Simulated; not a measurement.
CdO:
```
CdO
1.0
    0.00000     2.35293     2.35293
    2.35293     0.00000     2.35293
    2.35293     2.35293     0.00000
Cd O
1 1
Direct
  0.00000   0.00000   0.00000
  0.50000   0.50000   0.50000
```

Relaxed with r²SCAN. Special points in fractions of this cell's reciprocal vectors: Γ (0.000, 0.000, 0.000); X (0.500, 0.000, 0.500); U (0.625, 0.250, 0.625); K (0.375, 0.375, 0.750); L (0.500, 0.500, 0.500); W (0.500, 0.250, 0.750).

### Question
List the band energies nearest the valence-band maximum at these points for plane-wave PAW r²SCAN with spin–orbit coupling.

### Answer
In eV from the valence-band maximum; about four levels below and three above (degenerate sets whole), none deeper than 8.9 eV; … stands for higher levels left out; points with the same levels are listed once.

```csv
k,below,above
Γ,-1.36 -1.36 -1.36 -1.36,0.08 0.08 …
X,-2.37 -2.37 -2.30 -2.30,4.58 4.58 …
U,-2.86 -2.86 -1.28 -1.28,6.12 6.12 …
L,-0.03 -0.03 0.00 0.00,5.03 5.03 …
W,-2.99 -2.99 -1.83 -1.83,6.68 6.68 …
```

Space group Fm-3m (rock salt). The r²SCAN relaxation kept the symmetry of its start; of distortions, only those at the zone centre were tested.

Potentials: the later of the program's two PAW sets.
